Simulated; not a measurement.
Relaxed-ion elastic tensor of K2O (anti-fluorite, Fm-3m) in GPa (Voigt order), DFT-PBEsol with PAW potentials; density 2.46 g/cm³, 21.19 Å³ per atom.

```
67.1  12.8  12.8   0.0   0.0   0.0
12.8  67.1  12.8   0.0   0.0   0.0
12.8  12.8  67.1   0.0   0.0   0.0
 0.0   0.0   0.0   8.9   0.0   0.0
 0.0   0.0   0.0   0.0   8.9   0.0
 0.0   0.0   0.0   0.0   0.0   8.9
```

**Question.** Is the crystal mechanically stable?

**Answer.** Yes: the smallest eigenvalue of C is 8.9 GPa.

**Question.** Work out the Voigt, Reuss and Hill averages.

**Answer.** K_V = 30.9, K_R = 30.9, K_H = 30.9; G_V = 16.2, G_R = 12.2, G_H = 14.2 GPa.

**Question.** Give Young's modulus, Poisson's ratio, Pugh's ratio and the universal anisotropy index.

**Answer.** E = 9KG/(3K + G) = 36.9 GPa; ν = 0.30; K/G = 2.18 (ductile by the Pugh limit of 1.75); A_U = 5G_V/G_R + K_V/K_R − 6 = 1.66.

**Question.** Estimate the sound speeds and the Debye temperature.

**Answer.** v_l = √((K + 4G/3)/ρ) = 4500 m/s, v_t = √(G/ρ) = 2400 m/s, mean 2680 m/s; Θ = (h/k)(3n/4πV)^(1/3) v_m = 288 K.

**Question.** Give the Zener ratio and Young's modulus along [100], [110] and [111].

**Answer.** A = 2C44/(C11 − C12) = 0.33; 1/E = S11 − 2(S11 − S12 − S44/2)Γ with Γ = 0, 1/4, 1/3 gives 63.0, 28.7, 24.3 GPa.

The PBEsol relaxation kept the symmetry of its start; of distortions, only those at the zone centre were tested.

Potentials: the later of the program's two PAW sets.
